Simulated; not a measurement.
BiGaSe$_{3}$:
```yaml
crystal:
  lattice:
    - [3.99906, 0.00000, 0.00000]
    - [-1.99953, 3.46329, 0.00000]
    - [0.00000, 0.00000, 40.00000]
  atoms:
    - { symbol: Se, position: [0.66667, 0.33333, 0.41392] }
    - { symbol: Ga, position: [0.00000, 0.00000, 0.43959] }
    - { symbol: Se, position: [0.00000, 0.00000, 0.49744] }
    - { symbol: Bi, position: [0.33333, 0.66667, 0.54530] }
    - { symbol: Se, position: [0.66667, 0.33333, 0.58608] }
```
Free-standing layer in the xy plane with vacuum along z and no interaction between images.

Relaxed with r²SCAN+D4.

Problem. All from DFT-r²SCAN+D4 with PAW potentials, unless another level is named. Give the gap with spin–orbit coupling.

Solution. 0.64 eV.

Problem. And the electron affinity (Kohn–Sham)?

Solution. 5.41 from the upper, 4.56 eV from the lower vacuum level.

Problem. Give the HSE06 gap on the r²SCAN+D4 cell.

Solution. 1.00 eV.

Space group P3m1 (polar In2Se3 (zinc-blende-like, planes Se-Ga-Se-Bi-Se)-type). The layer was typed in or built on a layer type; whether it exists free-standing was not checked. Symmetry was held in the r²SCAN+D4 relaxation; its stability against distortions is not shown here. Scalar-relativistic: spin–orbit coupling is off unless named, which matters more the heavier the elements.

Potentials: the later of the program's two PAW sets.
